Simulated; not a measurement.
Zone-centre phonons of FeB₂ at 2 GPa: input and output

Computed with DFT PBEsol, scalar-relativistic, plane waves, PAW.

Launched with:
```bash
dft run input.yaml --threads 1 --pin off --max-ram 3072MiB --backend cpu --events-out ev --progress --plain --runs-dir out
```

Input (bare energies are in eV):
```yaml
crystal:
  lattice:
    - [3.0220105716, 0.0, 0.0]
    - [-1.5110052858, 2.6171379255, 0.0]
    - [0.0, 0.0, 2.6520646564]
  atoms:
    - { symbol: Fe, position: [0.0, 0.0, 0.0], spin: 0.63 }
    - { symbol: B, position: [0.3333333333, 0.6666666667, 0.5] }
    - { symbol: B, position: [0.6666666667, 0.3333333333, 0.5] }
basis:
  ecutwfc: 420
kpoints:
  mp_grid: { grid: [18, 18, 16] }
hamiltonian:
  xc: pbesol
scf:
  occupations: { method: gaussian, width: 0.2 }
output:
  eigenvalues: true
  populations: true
magnetization:
  spin_polarized: true
phonons:
  method: dfpt
  eigenvectors: true
```

The end of the output:
```
--- Phonons (Γ-DFPT): 4 representative perturbations + reference, on 819 of 5184 k-points (Σ response iterations 12) ---
  k mesh reduced under 4 symmetry operations, with k and −k counted as one. Each operation leaves every solved displacement unchanged or reverses it
  ASR residual: 8.937e-5 → 0.000e0 eV/Å²; symmetrization residual: 1.950e-6 eV/Å²
  ASR residual per site (eV/Å²): 8.94e-5 1.28e-5 1.28e-5
  Γ frequencies (cm⁻¹): 0.00 0.00 0.00 307.95 384.12 384.12 530.57 811.98 811.98
  non-analytic LO–TO correction: not included (Born effective charges unavailable; polar crystals: no LO–TO splitting at Γ)
--- Löwdin populations: 3 sites ---
  site symbol q [e]    m [muB]
     0     Fe     15.3333     0.5849
     1      B      3.2962     0.0169
     2      B      3.2962     0.0169
  spilling = 0.003372 (of n_electrons = 22.000000)
```

The run took 3.7 min on 1 thread of Arm Neoverse V2, with other jobs on the host, peak memory 1.7 GiB.

In a metal, frequencies and elastic constants depend on the k mesh and the smearing, soft modes and shear constants most.